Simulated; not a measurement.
**YIn: what symmetry allows forces and stress to be**

```yaml
crystal:
  lattice:
    - [3.71949, 0.01792, 0.00000]
    - [0.01792, 3.51608, 0.00000]
    - [0.00000, 0.00000, 3.90664]
  atoms:
    - { symbol: Y, position: [0.00000, 0.00000, 0.96424] }
    - { symbol: In, position: [0.50000, 0.50000, 0.53576] }
```

All numbers below come from DFT PBEsol, scalar-relativistic, plane waves, PAW.

Settings: cutoff 420 eV, Γ-centred mesh 10×10×10 on the computed 2-atom cell, Gaussian smearing of 0.10 eV; no spin polarisation.

This distorted cell has space group P2, with 2 operations.

Without a calculation: in which directions can each atom feel a force?

A force must be left unchanged by every operation that keeps its atom in place, so it lies in the space that those operations leave fixed. Atoms that the group maps onto each other feel forces of one size.
| atom | site symmetry | operations at the site | equivalent to atom | allowed force (Cartesian) |
| --- | --- | --- | --- | --- |
| Y1 | 2 | 2 | 1 | along (0.00, 0.00, 1.00) |
| In2 | 2 | 2 | 2 | along (0.00, 0.00, 1.00) |

That leaves 2 independent force components of 6, tied by 1 condition that the forces sum to zero, so 1 remains. A relaxation in this cell that keeps the symmetry moves the atoms in these directions alone.

And the stress tensor?

It must be invariant under the point group, which leaves 4 independent components: yz, xz vanish.

Do the computed values obey this?

Yes. Forces (eV/Å):
```
Y1   0.000  0.000  0.984
In2  0.000  0.000 -0.983
```

Stress (GPa, compression positive, xx yy zz yz xz xy): 0.87 2.57 0.09 0.00 0.00 -0.60. The program imposes the same operations on density, forces and stress, so this confirms the analysis and is no independent test of the calculation.

Time and hardware: the PBEsol single point behind this (2 atoms in its input) took 52 s of wall time on one thread (processor not recorded). The command was `dft run input.yaml --threads 1 --pin off --max-ram 1331MiB --backend cpu --events-out ev --progress --plain --runs-dir out`. The program was a development build.
